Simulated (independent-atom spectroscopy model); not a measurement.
## Angle-resolved photoemission from 1.3 nm TiN on SrTiO₃

Model calculation of the angle-resolved photoelectron peak ratio of a uniform film on a substrate, with effective attenuation lengths from TPP-2M inelastic mean free paths (nominal band gaps) corrected for elastic scattering by the single-scattering albedo, Dirac-Hartree-Slater cross sections, magic-angle geometry in the dipole approximation. Angles are from the surface normal. Film TiN (5.08 g/cm³) on SrTiO₃ (5.12 g/cm³), photon energy 1253.6 eV, peaks N 1s (film) and O 1s (substrate).

Attenuation lengths: 1.41 nm for the film peak in the film, 1.22 nm for the substrate peak in the film and 1.25 nm in the substrate.

The ratio is R = R∞·[1 − exp(−d/(L_f cos θ))]/exp(−d/(L_s cos θ)), with L_f and L_s the first two lengths and R∞ = 0.6905 the ratio of the bulk signals, which holds the third.

```tsv
emission angle (°)	film/substrate ratio
0	1.20
10	1.23
20	1.34
30	1.54
40	1.93
45	2.26
50	2.74
55	3.52
```
